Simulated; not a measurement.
SrMoO4:
Space group I4₁/a, origin choice 1 (No. 88); a = b = 5.382 Å, c = 11.899 Å, α = β = γ = 90.00°

```csv
atom,site,symmetry,x,y,z
Sr,4a,-4..,0.0000,0.0000,0.0000
Mo,4b,-4..,0.0000,0.0000,0.5000
O,16f,1,0.2629,0.3603,0.0822
```
(The calculation used a cell of 12 atoms; values per cell refer to that cell.)

Relaxed with PBEsol.

**Question.** Which orbitals make up the states near the band edges in PBEsol in a plane-wave PAW code?

**Answer.** Top 1 eV of the valence band: O 2p 96 %. Bottom 1 eV of the conduction band: Mo 4d 54 %, O 2p 37 %, outside the projected shells 6 %. Projections are on Löwdin-orthogonalised atomic valence shells; empty p or d shells of many metals are not among them.

**Question.** Tabulate the density of states.

**Answer.** States/eV per cell of 12 atoms, in 0.25 eV bins, energy from the valence-band maximum.

```tsv
E (eV)	total	O 2p	Mo 4d	O 2s
-7.85	0.00	0.00	0.00	0.00
-7.60	0.00	0.00	0.00	0.00
-7.35	0.00	0.00	0.00	0.00
-7.10	0.00	0.00	0.00	0.00
-6.85	0.00	0.00	0.00	0.00
-6.60	0.00	0.00	0.00	0.00
-6.35	0.00	0.00	0.00	0.00
-6.10	0.00	0.00	0.00	0.00
-5.85	0.00	0.00	0.00	0.00
-5.60	0.00	0.00	0.00	0.00
-5.35	0.00	0.00	0.00	0.00
-5.10	0.00	0.00	0.00	0.00
-4.85	0.00	0.00	0.00	0.00
-4.60	0.00	0.00	0.00	0.00
-4.35	5.39	3.20	1.73	0.11
-4.10	12.92	7.76	4.24	0.30
-3.85	12.53	7.52	4.32	0.27
-3.60	15.40	9.36	5.17	0.40
-3.35	10.52	6.57	3.25	0.34
-3.10	19.23	11.94	6.17	0.59
-2.85	4.02	2.48	1.36	0.09
-2.60	0.28	0.24	0.01	0.01
-2.35	7.75	6.78	0.31	0.16
-2.10	8.04	7.22	0.17	0.16
-1.85	7.13	6.54	0.16	0.07
-1.60	14.99	13.82	0.27	0.14
-1.35	9.04	8.39	0.13	0.07
-1.10	13.15	12.35	0.17	0.07
-0.85	13.23	12.64	0.13	0.04
-0.60	12.91	12.41	0.10	0.05
-0.35	17.15	16.57	0.12	0.06
-0.10	8.33	8.13	0.03	0.01
0.15	0.00	0.00	0.00	0.00
0.40	0.00	0.00	0.00	0.00
0.65	0.00	0.00	0.00	0.00
0.90	0.00	0.00	0.00	0.00
1.15	0.00	0.00	0.00	0.00
1.40	0.00	0.00	0.00	0.00
1.65	0.00	0.00	0.00	0.00
1.90	0.00	0.00	0.00	0.00
2.15	0.00	0.00	0.00	0.00
2.40	0.00	0.00	0.00	0.00
2.65	0.00	0.00	0.00	0.00
2.90	0.00	0.00	0.00	0.00
3.15	0.00	0.00	0.00	0.00
3.40	0.00	0.00	0.00	0.00
3.65	0.17	0.05	0.09	0.00
3.90	7.30	2.52	3.98	0.02
4.15	15.48	5.78	8.43	0.04
4.40	9.04	3.58	4.87	0.03
4.65	0.00	0.00	0.00	0.00
4.90	0.00	0.00	0.00	0.00
5.15	0.00	0.00	0.00	0.00
5.40	0.33	0.08	0.17	0.02
5.65	11.13	3.10	5.65	0.62
5.90	10.45	3.04	5.29	0.65
6.15	10.12	3.18	5.14	0.59
6.40	8.79	2.77	4.41	0.54
6.65	7.16	2.28	3.30	0.40
6.90	1.51	0.43	0.52	0.11
7.15	0.88	0.13	0.06	0.13
7.40	1.14	0.14	0.04	0.15
7.65	1.93	0.21	0.07	0.20
7.90	6.37	0.45	0.24	0.21
8.15	9.63	0.57	0.41	0.20
8.40	4.56	0.30	0.17	0.16
```

Space group I4_1/a. The first step of the workflow began from a Materials Project structure, measured or hypothetical; the Crystallography Open Database files this formula in space group No. 88, but the cells were not matched. Its standing as an ambient phase is unchecked. The cell was relaxed with PBEsol under the symmetry of its start; whether a distortion lowers the energy is not shown. The run is not spin-polarised. No Hubbard U is applied. Spin–orbit coupling is left out wherever it is not named.

Potentials: the later of the program's two PAW sets.
